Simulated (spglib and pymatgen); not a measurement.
The cell below is in an arbitrary setting: basis, origin, orientation and order of atoms are not standard.

```
CELL_PARAMETERS angstrom
      2.43515     0.00000    -2.43515
      2.43515     4.87030     2.43515
      2.43515     2.43515     4.87030
ATOMIC_POSITIONS crystal
  Be 0.58226 0.19366 0.16802
  Be 0.08226 0.69366 0.16802
  S  0.20726 0.81866 0.41802
  S  0.70726 0.31866 0.41802
```

What is the symmetry of this crystal? Give space group, standard cell and sites.

Cubic, point group -43m, Pearson symbol cF8, zinc blende structure; the primitive cell holds 2 atoms. Sites, in one of the equivalent choices of origin:

Space group F-43m (No. 216); a = 4.8703 Å, b = 4.8703 Å, c = 4.8703 Å, α = 90.00°, β = 90.00°, γ = 90.00°

```csv
atom,site,symmetry,x,y,z
Be,4a,-43m,0.0000,0.0000,0.0000
S,4d,-43m,0.7500,0.7500,0.7500
```

The structure is the DFT-relaxed one (GGA, GGA+U or r2SCAN) of Materials Project entry mp-422. Worked out with spglib and pymatgen to 0.01 Å.
